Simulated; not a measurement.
How far is this Nb2O5 from the hull?

Method: DFT PBE, scalar-relativistic, plane waves, PAW. Settings: cutoff 420 eV, Γ-centred meshes spaced at most about 0.3 Å⁻¹ (2π included), Gaussian smearing. No spin polarisation.

Formation energies are uncorrected and refer to the elements' standard structures at the same level (O₂ as a molecule).

Temperature and zero-point effects are left out.

The competitors are the elements and 9 reference phases of this chemical system (from databases or known types, among them Nb12O29, Nb2O3, Nb2O5, Nb2O7, Nb3O, Nb4O5, NbO, NbO2), relaxed at the same level; other known phases may be missing.

The candidate was reached from: 5-connected net, bridging atoms on its edges, bridges bent.

```
CELL_PARAMETERS angstrom
6.57754 0.00000 0.00000
-3.28877 5.69631 0.00000
0.00000 0.00000 3.99332
ATOMIC_POSITIONS crystal
Nb 0.33333 0.66667 0.44807
Nb 0.66667 0.33333 0.55193
O 0.33333 0.66667 0.99564
O 0.00000 0.50000 0.50000
O 0.50000 0.50000 0.50000
O 0.50000 0.00000 0.50000
O 0.66667 0.33333 0.00436
```

Problem. Where does it stand against these competitors?

Solution. Not the lowest form: another structure of the same formula lies lower. Its formation energy is -2.601 eV/atom. The lowest competing phase at this composition is this:

```
phase    space group             source  share of atoms  ΔE_f (eV/atom)
Nb2O5  C2/m (No. 12)  Materials Project          1.0000          -2.661
```

The candidate lies 60 meV/atom above this phase. The candidate matches no cell in the subsets of the Crystallography Open Database and the Materials Project at hand. It is metastable at best. 
